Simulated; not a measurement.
SiO2:
```xyz
36
Lattice="7.5098 0.0000 0.0000 0.0000 7.5098 0.0000 0.0000 0.0000 9.1866" Properties=species:S:1:pos:R:3 pbc="T T T"
Si     6.9598     0.5500     2.2966
Si     3.2049     3.2049     0.0000
Si     0.5500     6.9598     6.8899
Si     4.3050     4.3050     4.5933
Si     2.7985     6.2892     8.9230
Si     4.9755     6.5534     6.6263
Si     4.7114     1.2206     4.3297
Si     2.5343     0.9565     2.0331
Si     6.5534     4.9755     2.5602
Si     1.2206     4.7114     4.8569
Si     0.9565     2.5343     7.1535
Si     6.2892     2.7985     0.2636
O      2.8993     7.2777     1.0042
O      3.9870     6.6542     7.8941
O      4.6105     0.2321     5.5975
O      3.5228     0.8556     3.3008
O      6.6542     3.9870     1.2924
O      0.2321     4.6105     3.5891
O      0.8556     3.5228     5.8857
O      7.2777     2.8993     8.1823
O      2.7356     4.5699     4.3155
O      6.6948     6.4905     2.0188
O      4.7742     2.9399     8.9087
O      0.8150     1.0193     6.6121
O      6.4905     6.6948     7.1677
O      2.9399     4.7742     0.2778
O      1.0193     0.8150     2.5745
O      4.5699     2.7356     4.8711
O      6.1572     1.0513     3.6129
O      2.7036     2.4023     1.3163
O      1.3527     6.4585     8.2062
O      4.8062     5.1076     5.9095
O      2.4023     2.7036     7.8703
O      6.4585     1.3527     0.9804
O      5.1076     4.8062     3.2770
O      1.0513     6.1572     5.5737
```

Relaxed with PBEsol. Special points in fractions of this cell's reciprocal vectors: Γ (0.000, 0.000, 0.000); X (0.000, 0.500, 0.000); M (0.500, 0.500, 0.000); Z (0.000, 0.000, 0.500); R (0.000, 0.500, 0.500); A (0.500, 0.500, 0.500).

**Question.** List the band energies nearest the valence-band maximum at these points for PBEsol in a plane-wave PAW code.

**Answer.** In eV from the valence-band maximum; about four levels below and three above (degenerate sets whole), none deeper than 8.9 eV; points with the same levels are listed once.

| k | below | above |
|---|---|---|
| Γ | -0.30 -0.19 -0.19 0.00 | 5.63 7.86 7.86 |
| X | -0.18 -0.18 -0.04 -0.04 | 6.68 6.68 8.22 8.22 |
| M | -0.11 -0.11 -0.03 -0.03 | 7.46 7.46 7.56 7.56 |
| Z | -0.28 -0.28 -0.11 -0.11 | 6.36 6.36 8.55 8.55 |
| R | -0.15 -0.15 -0.05 -0.05 | 7.06 7.06 7.42 7.42 |
| A | -0.09 -0.09 -0.09 -0.09 | 7.69 7.69 7.69 7.69 |

Space group P4_32_12. The workflow started from a Materials Project entry (that database holds measured and hypothetical structures alike); the Crystallography Open Database files this formula in space group No. 96, but the cells were not matched. It is not the phase usual at ambient conditions (space group No. 92, 152, 154). The PBEsol relaxation kept the symmetry of its start; its stability against distortions is not shown here.

Potentials: the earlier of the program's two PAW sets. The files were generated under PBE; for other functionals the program regenerates the frozen cores, and for LDA and PBEsol the local potential too.
